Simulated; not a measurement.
A run. Input:

Input:
```yaml
crystal:
  lattice:
    - [3.1567312571, 0.0, 0.0]
    - [0.0, 3.1567312571, 0.0]
    - [0.0, 0.0, 3.1567312571]
  atoms:
    - { symbol: Mg, position: [0.0, 0.0, 0.0] }
    - { symbol: Pd, position: [0.5, 0.5, 0.5] }
kpoints:
  mp_grid: { grid: [13, 13, 13] }
  band_path:
    path:
      - [[0.0, 0.0, 0.0], [0.0, 0.5, 0.0], [0.5, 0.5, 0.0], [0.0, 0.0, 0.0], [0.5, 0.5, 0.5], [0.0, 0.5, 0.0]]  # Γ-X-M-Γ-R-X
      - [[0.5, 0.5, 0.5], [0.5, 0.5, 0.0]]  # R-M
    npoints: 18
hamiltonian:
  xc: r2scan
  pseudopotentials: { kind: paw }
scf:
  n_extra_bands: 8
  convergence: { dr2_threshold: 0.0000000001 }
  occupations: { method: gaussian, width: 0.1 }
checkpoint: { write: metal.run }
output:
  forces: true
  stress: true
  eigenvalues: true
  cutoff_correction: 700 eV
  dos:
    e_range: [-15.0, 12.0]
    de: 0.05
    nscf_kmesh: { grid: [20, 20, 20] }
    projected: { site_lists: { cell: [Mg, Pd] } }
```

Output (shortened):

```
Pseudopotential: Mg, paw, valence charge 10
Pseudopotential: Pd, paw, valence charge 18
Functional definition: r2SCAN
Crystal: 2 atoms, lattice volume = 31.457 Å³
Basis set: ecut = 500 eV, 799 PW (Γ), exchange–correlation on 96×96×96 points (64 copies of the dense FFT grid, shifted against one another)
Bands: 22, of which v1, the nominal top of the filled ones, is band 14 counted from 1 (13 counted from 0)
Symmetry: 48 space group operations
Space group: Pm-3m (ITA 221), of the structure as read, at distance tolerance 3.2e-5 Å
k-points: 84 of 2197
SCF iter   1: F=—  HF=-8913.563996 eV  |F-HF|=—  |Δ(HF+E_count)|=         —  Δρ=1.24e-2  dr2=3.63e-2  dr2_τ=9.68e-3  ethr=1.77e-3  ⟨swp⟩=5.0  Hψ=8259  notcnv=0  defer=60
preconditioner: auto → none
SCF iter   2: F=—  HF=-8913.589691 eV  |F-HF|=—  |Δ(HF+E_count)|=   2.57e-2  Δρ=5.95e-3  dr2=6.27e-3  dr2_τ=5.69e-4  ethr=1.30e-4  ⟨swp⟩=3.0  Hψ=4035  notcnv=0  defer=217
SCF iter   3: F=—  HF=-8913.588800 eV  |F-HF|=—  |Δ(HF+E_count)|=   8.90e-4  Δρ=1.91e-3  dr2=1.52e-3  dr2_τ=1.04e-4  ethr=2.24e-5  ⟨swp⟩=2.1  Hψ=2807  notcnv=0  defer=217
SCF iter   4: F=—  HF=-8913.588677 eV  |F-HF|=—  |Δ(HF+E_count)|=   1.23e-4  Δρ=1.18e-3  dr2=5.32e-4  dr2_τ=3.91e-5  ethr=5.42e-6  ⟨swp⟩=2.0  Hψ=2072  notcnv=0  defer=217
SCF iter   5: F=—  HF=-8913.588598 eV  |F-HF|=—  |Δ(HF+E_count)|=   7.92e-5  Δρ=4.43e-4  dr2=7.08e-5  dr2_τ=8.90e-7  ethr=1.90e-6  ⟨swp⟩=1.0  Hψ=1631  notcnv=0  defer=217
SCF iter   6: F=—  HF=-8913.588589 eV  |F-HF|=—  |Δ(HF+E_count)|=   8.92e-6  Δρ=7.53e-5  dr2=1.95e-6  dr2_τ=2.34e-8  ethr=2.53e-7  ⟨swp⟩=1.8  Hψ=1841  notcnv=0  defer=217
SCF iter   7: F=—  HF=-8913.588594 eV  |F-HF|=—  |Δ(HF+E_count)|=   4.94e-6  Δρ=5.77e-6  dr2=7.84e-9  dr2_τ=9.98e-10  ethr=6.95e-9  ⟨swp⟩=2.1  Hψ=2126  notcnv=0  defer=217
SCF iter   8: F=—  HF=-8913.588594 eV  |F-HF|=—  |Δ(HF+E_count)|=   8.45e-9  Δρ=9.23e-7  dr2=2.09e-10  dr2_τ=1.51e-11  ethr=2.80e-11  ⟨swp⟩=2.0  Hψ=2818  notcnv=0  defer=217
SCF iter   9: F=-8913.588594 eV  HF=-8913.588594 eV  |F-HF|=1.82e-12  |Δ(HF+E_count)|=  1.46e-11  Δρ=1.17e-7  dr2=3.47e-12  dr2_τ=5.26e-14  ethr=1.00e-12  ⟨swp⟩=8.4  Hψ=6895  notcnv=0
SCF 1 converged in 9 iterations: F = -8913.588594 eV  dr2 = 3.47e-12
NSCF: frozen V_eff on 110 k-points
NSCF: frozen V_eff on 286 k-points
SCF converged after 9 iterations
Free energy (F): -8913.588594 eV
Harris-Foulkes:  -8913.588594 eV  (|F-HF|=1.82e-12)
Internal energy: -8913.583387 eV  (E = F + TS)
E sigma→0 (E₀):  -8913.585991 eV
Entropy (-TS):   -0.005207 eV (-2.604 meV/atom)
Estimated correction to a cutoff of 700 eV: -0.006206 eV
Fermi energy:    13.691665 eV
--- Per-component energies (eV) ---
  E_band       = -556.907504
  E_kinetic    = 593.277592
  E_local      = -3502.106337  (includes V_loc(G=0)·N_el)
  E_nonlocal   = 312.483288
  E_hartree    = 1342.188820
  E_xc         = -188.505062
  E_vxc        = -274.720958  (∫ρ·V_xc dr)
  E_paw        = -4068.172450  (= ΣΔE_a)
  E_vpaw       = -390.846984  (= ΣTr[D̂ρ^β])
  E_aug_tail   = 0.000104  (compensation charges beyond the density's cutoff)
  E_vtau       = 20.628088  (kinetic-family band-sum trace: ∫τ·v_τ [+ j·A + Jᵃ·Aᵃ] dr)
  E_ewald      = -3402.271047
  E_core_change = -0.478295  (= ΣΔE_core)
  E_smearing   = -0.005207  (= −TS)
  E_closure    =  0.000000  (closes the sum)
  Σ components = -8913.588594   (vs F -8913.588594, Δ=0.00e0)
  [band-id]    e_kinetic+e_local+e_nonlocal+2·e_hartree+e_vxc+e_vpaw+e_augmentation_tail+e_vtau = -556.907567   (vs E_band -556.907504, Δ=-6.34e-5)
--- Forces (eV/Å), atoms counted from 1 ---
  atom   1  Mg     0.00000000     0.00000000     0.00000000
  atom   2  Pd     0.00000000     0.00000000     0.00000000
  max |Σ_I F_I| component: 0.0 eV/Å
--- Stress (GPa, compression-positive) ---
        0.000282       0.000000       0.000000
        0.000000       0.000282       0.000000
        0.000000       0.000000       0.000282
  P = ⅓ Tr σ = 0.0003 GPa (0.003 kbar)
--- Band table (eV; the first three rows and the last of 84) ---
  k-point 0: bands = ["-73.2305", "-64.3876", "-38.1159", "-38.1159", "-38.1159", "-29.4847", "-29.4847", "-29.4847", "5.6358", "9.3741", "9.3741", "11.4270", "11.4270", "11.4270", "21.1914", "21.1914", "21.1914", "23.8656", "23.8656", "29.2739", "33.9110", "33.9110"]
  k-point 1: bands = ["-73.2303", "-64.3875", "-38.1189", "-38.1156", "-38.1156", "-29.4861", "-29.4847", "-29.4847", "5.7400", "9.3953", "9.4174", "11.3753", "11.3753", "11.4328", "20.2526", "21.3328", "21.3328", "23.7900", "24.6379", "29.6300", "33.4089", "33.4089"]
  k-point 2: bands = ["-73.2298", "-64.3874", "-38.1273", "-38.1149", "-38.1149", "-29.4897", "-29.4846", "-29.4846", "6.0459", "9.4548", "9.5391", "11.2363", "11.2363", "11.4486", "18.6246", "21.7371", "21.7371", "23.5780", "25.7262", "30.7350", "32.3027", "32.3027"]
  k-point 83: bands = ["-73.2217", "-64.3842", "-38.1579", "-38.1579", "-38.1579", "-29.5032", "-29.5032", "-29.5032", "9.1485", "9.1859", "9.1859", "12.1785", "12.1785", "16.6287", "17.2652", "17.2652", "20.6262", "21.2456", "21.2456", "21.7461", "22.5555", "40.8333"]
```

Cost: very roughly 27 core-seconds on shared cores.

The first step of the workflow began from a Materials Project structure, measured or hypothetical; the Crystallography Open Database files this formula in space group No. 221, but the cells were not matched. Its standing as an ambient phase is unchecked. The cell was relaxed with r²SCAN under the symmetry of its start; whether a distortion lowers the energy is not shown. No spin polarisation was allowed. Scalar-relativistic: spin–orbit coupling is off unless named, which matters more the heavier the elements.

Potentials: the later of the program's two PAW sets.

The program is a plane-wave DFT code.
